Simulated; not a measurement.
PbSe with Sr replacing Pb: do the settings matter for the field gradients?

Cell: a supercell of PbSe (rock salt type, Fm-3m) built from an entry of the Crystallography Open Database (COD), with all atoms left at the host's positions.

Space group Fm-3m (No. 225); a = 18.3639 Å.

| site | Wyckoff | site symmetry | x | y | z |
| --- | --- | --- | --- | --- | --- |
| Sr | 4a | m-3m | 0.0000 | 0.0000 | 0.0000 |
| Pb2 | 48h | m.m2 | 0.1667 | 0.1667 | 0.0000 |
| Pb5 | 32f | .3m | 0.3333 | 0.1667 | 0.1667 |
| Pb15 | 24e | 4m.m | 0.5000 | 0.5000 | 0.3333 |
| Se28 | 32f | .3m | 0.1667 | 0.1667 | 0.1667 |
| Se30 | 24e | 4m.m | 0.5000 | 0.5000 | 0.1667 |
| Se32 | 48i | m.m2 | 0.5000 | 0.3333 | 0.3333 |
| Se41 | 4b | m-3m | 0.5000 | 0.5000 | 0.5000 |

One atom of each set is listed; the run and its k-mesh use a cell of 54 atoms with edges of 12.99, 12.99, 12.99 Å.

Reference run. Level of theory: DFT, PBE, plane waves and PAW, scalar-relativistic, 420 eV cutoff, Γ-centred 2×2×2 k-points, Fermi–Dirac smearing 0.01 eV.

(1) The input is changed as follows: `kpoints.mp_grid.grid`: [2, 2, 2] → [3, 3, 3]; `scf.initial_density.chi_scale`: not typed → 0.3. What happens to V_zz (10²¹ V/m²) and η?

Results:

(1) 

```
site  V_zz reference  η reference  V_zz changed  η changed
  Sr            0.00            –          0.00          –
 Pb2            0.41         0.16          0.31       0.13
 Pb5          -0.038         0.00        -0.023       0.00
Pb15            2.38         0.00          2.22       0.00
Se28           0.075         0.00         0.067       0.00
Se30           -8.43         0.00         -8.31       0.00
Se32            0.18         0.63          0.14       0.84
```

The largest change of V_zz is on Pb15, from 2.38 to 2.22. In per cent, |V_zz| changes by -7 on Pb, -1 on Se (all sites that start above 0.5). Where |V_zz| stays above 0.1 and the axes keep their order, η moves most on Se32, from 0.63 to 0.84. On Pb2 V_xx and V_yy change places (or their axes turn by over 50°), so the two values of η hide a larger change. Other sites without a gradient aren't listed. SCF iterations: 7 and 11.

On the reference run: The defect repeats with the cell of 54 atoms, so it feels its images: sites between two images don't show the values beside a lone defect, and zeros or small values of η there can come from the images' arrangement. Spin–orbit coupling is left out, which by the program's warning shifts gradients at and beside heavy atoms such as Pb by some per cent, and by up to a factor of two. With a gap of 0.4 eV on this mesh, small gradients can still move by 0.1 × 10²¹ V/m² or more as the k-mesh gets denser. The neighbours have not yet relaxed around the defect (largest force 0.030 eV/Å), so a real crystal will differ.

Of two timed runs behind this (inputs of 54 atoms), the shorter took 1.9 min of wall time and the longer 3.2 min, on 4 threads of Arm Neoverse V1. Launch command: `dft run input.yaml --threads 4 --pin off --max-ram 10240MiB --backend cpu --events-out ev --progress --plain --runs-dir out`. The machines were shared, so the times are rough. The program was a development build.
